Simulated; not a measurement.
Relaxed-ion elastic tensor of Ca (bcc (W type), Im-3m) in GPa (Voigt order), PBE (plane waves, PAW); density 1.58 g/cm³, 42.13 Å³ per atom.

```csv
,1,2,3,4,5,6
1,17.4,16.8,16.8,0.0,0.0,0.0
2,16.8,17.4,16.8,0.0,0.0,0.0
3,16.8,16.8,17.4,0.0,0.0,0.0
4,0.0,0.0,0.0,14.9,0.0,0.0
5,0.0,0.0,0.0,0.0,14.9,0.0
6,0.0,0.0,0.0,0.0,0.0,14.9
```

Is the crystal mechanically stable?

Yes: the smallest eigenvalue of C is 0.6 GPa.

Work out the Voigt and Reuss bounds. Is their mean of use?

K_V = 17.0, K_R = 17.0; G_V = 9.0, G_R = 0.7 GPa. The bounds lie so far apart that a Hill average or a Debye temperature from it would say little.

This is a known high-temperature phase of the composition, computed here at zero pressure and temperature. The cell was relaxed with PBE under the symmetry of its start; whether a distortion lowers the energy is not shown. As this level gives no gap, shear constants depend on the k-mesh and smearing (Fermi–Dirac, 0.1 eV here).

Potentials: the later of the program's two PAW sets.
